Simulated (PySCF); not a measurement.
## Data sheet of ammonia borane, H3N–BH3 (H6BN, the adduct with a B–N dative bond; SMILES B.N, which leaves that bond out)

```json
[
 {"quantity": "dipole moment", "value": "5.28 D", "level": "B3LYP/def2-TZVPD, PySCF", "conditions": "[1]"},
 {"quantity": "dipole moment", "value": "5.31 D", "level": "PBE0/def2-TZVPD, PySCF", "conditions": "[1]"},
 {"quantity": "highest occupied level", "value": "-7.64 eV", "level": "B3LYP/def2-TZVPD, PySCF", "conditions": "[1]"},
 {"quantity": "highest occupied level", "value": "-7.82 eV", "level": "PBE0/def2-TZVPD, PySCF", "conditions": "[1]"},
 {"quantity": "mean static polarisability", "value": "32.2 bohr³", "level": "B3LYP/def2-TZVPD, PySCF", "conditions": "[1]"},
 {"quantity": "mean static polarisability", "value": "32.0 bohr³", "level": "PBE0/def2-TZVPD, PySCF", "conditions": "[1]"},
 {"quantity": "orbital gap", "value": "6.78 eV", "level": "B3LYP/def2-TZVPD, PySCF", "conditions": "[1]"},
 {"quantity": "orbital gap", "value": "7.28 eV", "level": "PBE0/def2-TZVPD, PySCF", "conditions": "[1]"}
]
```

[1] gas phase, geometry r2SCAN-D4/def2-TZVP.

Each value carries the errors of the level beside it; levels differ from row to row.
